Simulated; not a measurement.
TbMg3:
```
CELL_PARAMETERS angstrom
      0.00000     3.65791     3.65791
      3.65791     0.00000     3.65791
      3.65791     3.65791     0.00000
ATOMIC_POSITIONS crystal
  Mg 0.50000 0.50000 0.50000
  Tb 0.00000 0.00000 0.00000
  Mg 0.25000 0.25000 0.25000
  Mg 0.75000 0.75000 0.75000
```
Starting moments (μB, in the order of the atoms Mg Tb Mg Mg): 0.0 6.3 0.0 0.0.

Relaxed with r²SCAN. Special points in fractions of this cell's reciprocal vectors: Γ (0.000, 0.000, 0.000); X (0.500, 0.000, 0.500); U (0.625, 0.250, 0.625); K (0.375, 0.375, 0.750); L (0.500, 0.500, 0.500); W (0.500, 0.250, 0.750).

**Question.** List the band energies nearest the Fermi level at these points for r²SCAN (plane waves, PAW).

**Answer.** In eV from the Fermi level; about four levels below and three above (degenerate sets whole), none deeper than 8.9 eV; points with the same levels are listed once.

```csv
k,below,above
Γ ↑,-4.66 -0.82 -0.82 -0.82,0.69 0.69 2.17 2.17 2.17
X ↑,-2.24 -0.77 -0.77 -0.12,1.70 1.70 1.70
U ↑,-3.28 -3.27 -0.95 -0.83,1.21 1.46 1.83
L ↑,-4.52 -4.27 -1.02 -1.02,0.96 1.50 1.50
W ↑,-3.40 -3.08 -3.08 -2.51,0.75 0.75 1.08
Γ ↓,-1.18 -0.43 -0.43 -0.43,0.10 0.10 0.10
X ↓,-1.98 -1.12 -0.68 -0.68,0.21 0.21 0.21
U ↓,-3.02 -1.12 -0.66 -0.62,0.20 0.21 0.22
L ↓,-4.18 -1.13 -0.70 -0.70,0.08 0.20 0.20
W ↓,-2.90 -2.90 -2.18 -1.12,0.19 0.19 0.21
```

Space group Fm-3m. The workflow started from an entry of the Crystallography Open Database (COD). Whether it is the stable phase at ambient conditions was not checked. The cell was relaxed with r²SCAN under the symmetry of its start; its stability against distortions is not shown here. Magnetic state: ferromagnetic, the only order run, not a proven ground state. The cell computed holds one magnetic atom, so no antiferromagnetic order was within reach. The 4f shell is in the valence, and the state reached may lie above the lowest one. Other orbital occupations within this spin state were not tried. No Hubbard U is applied. Scalar-relativistic: spin–orbit coupling is off unless named, which matters more the heavier the elements.

Potentials: the later of the program's two PAW sets.
